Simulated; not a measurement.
HfGe₂N₄:
```xyz
7
Lattice="3.1333 0.0000 0.0000 -1.5667 2.7136 0.0000 0.0000 0.0000 41.0000" Properties=species:S:1:pos:R:3 pbc="T T F"
N      0.0000     1.8090    16.9281
Ge     1.5667     0.9045    17.4784
N      1.5667     0.9045    19.3340
Hf     0.0000     0.0000    20.5000
N      0.0000     1.8090    21.6660
Ge     0.0000     1.8090    23.5216
N      1.5667     0.9045    24.0719
```
Free-standing layer in the xy plane with vacuum along z and no interaction between images.

Relaxed with r²SCAN+D4. Special points in fractions of this cell's reciprocal vectors: Γ (0.000, 0.000, 0.000); M (0.500, 0.000, 0.000); K (0.333, 0.333, 0.000).

List the band energies nearest the valence-band maximum at these points for DFT-r²SCAN+D4 with spin–orbit coupling with PAW potentials.

In eV from the valence-band maximum; about four levels below and three above (degenerate sets whole), none deeper than 8.9 eV; points with the same levels are listed once.

```tsv
k	below	above
Γ	-0.09 -0.09 0.00 0.00	1.85 1.85 2.52 2.52
M	-0.80 -0.80 -0.63 -0.63	1.74 1.74 3.68 3.68
K	-1.25 -1.25 -1.23 -1.23	4.60 4.60 4.95 4.95
```

Space group P-3m1 (MA2Z4 (octahedral core, outer Z over the far inner Z)-type). The layer was typed in or built on a layer type; whether it exists free-standing was not checked. Symmetry was held in the r²SCAN+D4 relaxation; its stability against distortions is not shown here. The run is not spin-polarised.

Potentials: the later of the program's two PAW sets.
